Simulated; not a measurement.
Data:

AlP:
```
AlP
1.0
    3.82091     0.00000     0.00000
   -1.91045     3.30900     0.00000
    0.00000     0.00000     8.63292
Al P
3 3
Cartesian
 -0.95489   1.65391   5.75528
  0.95557   1.65509   0.00000
  1.90977   0.00000   2.87764
 -0.95501   1.65412   1.43882
  0.95544   1.65488   4.31646
  1.91002   0.00000   7.19410
```

This is the PBEsol-relaxed structure.

Question: All from plane-wave PAW PBEsol, unless another level is named. Estimate the Born charges (a third of the trace).

Answer: Al +2.70, P -2.70 e.

Question: What about the static dielectric constant ε0 (ions relaxed, cell fixed)?

Answer: 21.8 (xx = yy), 18.0 (zz).

Question: Give the electronic dielectric constant ε∞ (DFPT).

Answer: 12.6 (xx = yy), 14.0 (zz).

Space group P6_422. The start of the workflow was typed in or built on a structure type; neither database checked (COD, Materials Project) lists it. It is not the phase usual at ambient conditions (space group No. 216). Symmetry was held in the PBEsol relaxation; of distortions, only those at the zone centre were tested.

Potentials: the earlier of the program's two PAW sets. The files were generated under PBE; for other functionals the program regenerates the frozen cores, and for LDA and PBEsol the local potential too.
